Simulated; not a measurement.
MgCl$_{2}$ (CdI2 type)

```xyz
6
Lattice="3.5652 0.0000 0.0000 -1.7826 3.0876 0.0000 0.0000 0.0000 11.3784" Properties=species:S:1:pos:R:3 pbc="T T T"
Mg     0.0000     0.0000     0.0000
Mg     0.0000     0.0000     5.6892
Cl     0.0000     2.0584     1.3620
Cl     0.0000     2.0584     7.0512
Cl     1.7826     1.0292     4.3272
Cl     1.7826     1.0292    10.0165
```

The atoms are displaced by Q × the pattern below (from a DFPT mode at A = (0.0, 0.0, 0.5), largest move 1; Q in Å), at fixed cell. (q is in reciprocal vectors of the primitive cell; the cell shown is doubled to hold the pattern.)

```
atom      x      y       z
----  -----  -----  ------
Cl3   0.000  0.000  -1.000
Cl4   0.000  0.000   1.000
Cl5   0.000  0.000  -1.000
Cl6   0.000  0.000   1.000
```

Atoms not listed stay in place.

These are LDA (plane waves to 420 eV, PAW, scalar-relativistic) values and carry that method's errors. k mesh 11×11×3 (Γ-centred), Fermi-Dirac smearing 0.05 eV. E stands for the smeared free energy. Stress and pressure are positive under compression. MgCl2 was relaxed with its symmetry unable to fall. The zero of ΔE is the undisplaced structure.

| Q (Å) | ΔE (meV/cell) | P (GPa) | −dE/dQ from forces (eV/Å) |
|---|---|---|---|
| -0.100 | 144.8 | 0.31 | 2.901 |
| -0.083 | 100.5 | 0.22 | 2.415 |
| -0.067 | 64.3 | 0.14 | 1.931 |
| -0.050 | 36.2 | 0.08 | 1.447 |
| -0.033 | 16.1 | 0.03 | 0.964 |
| -0.017 | 4.0 | 0.01 | 0.482 |
| 0.000 | 0.0 | 0.00 | 0.000 |
| 0.017 | 4.0 | 0.01 | -0.482 |
| 0.033 | 16.1 | 0.03 | -0.964 |
| 0.050 | 36.2 | 0.08 | -1.447 |
| 0.067 | 64.3 | 0.14 | -1.931 |
| 0.083 | 100.5 | 0.22 | -2.415 |
| 0.100 | 144.8 | 0.31 | -2.901 |

Summary:

```
Item                                                                                                                 Result
-----------------------------------------------------------  --------------------------------------------------------------
Energy at Q = 0.100 Å                                                                                        144.8 meV/cell
Space group of the distorted cell                                          P-3m1 (No. 164), the same type in a doubled cell
Symmetry of the curve                                                                         even: the same for both signs
Shape of the curve                                           a single well with its minimum at or next to zero displacement
Harmonic wavenumber from the curvature (finite differences)                                                        236 cm⁻¹
Wavenumber by perturbation theory (DFPT, on another k mesh)                                                        236 cm⁻¹
```

The 13 points together took around 110 core-seconds (rough).

(For displaced atoms, the force is minus the slope of the energy, and its curvature is a force constant, which sets phonon frequencies.)
